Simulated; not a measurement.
Here is the system:

ZnGa2S4:
```cif
data_Ga4S8Zn2
_chemical_formula_sum 'Zn2 Ga4 S8'
_space_group_name_H-M_alt 'I-4'
_space_group_IT_number 82
_space_group_name_Hall 'I -4'
_cell_length_a 5.25857
_cell_length_b 5.25857
_cell_length_c 10.33372
_cell_angle_alpha 90.000
_cell_angle_beta 90.000
_cell_angle_gamma 90.000
loop_
_atom_site_label
_atom_site_type_symbol
_atom_site_symmetry_multiplicity
_atom_site_Wyckoff_symbol
_atom_site_fract_x
_atom_site_fract_y
_atom_site_fract_z
_atom_site_occupancy
Zn1 Zn 2 d 0.50000 0.00000 0.25000 1
Ga1 Ga 2 a 0.00000 0.00000 0.00000 1
Ga2 Ga 2 c 0.00000 0.50000 0.25000 1
S1 S 8 g 0.25647 0.26308 0.11808 1
```
(The calculation used a cell of 7 atoms; values per cell refer to that cell.)

This is the PBEsol-relaxed structure.

Question: All from PBEsol in a plane-wave PAW code, unless another level is named. Estimate the Bader charges.

Answer: Zn +0.85, Ga +1.18 to +1.19, S -0.80 e.

Question: What about the electronic dielectric constant ε∞ (DFPT)?

Answer: 6.26 (xx = yy), 6.38 (zz).

Question: Next, the Born charges (a third of the trace)?

Answer: Zn +1.95, Ga +2.62, S -1.80 e.

The first step of the workflow began from a Materials Project structure, measured or hypothetical; the Crystallography Open Database copy checked does not list it. Whether it is the stable phase at ambient conditions was not checked. Symmetry was held in the PBEsol relaxation; whether a distortion lowers the energy is not shown. Scalar-relativistic: spin–orbit coupling is off unless named, which matters more the heavier the elements.

Potentials: the later of the program's two PAW sets.
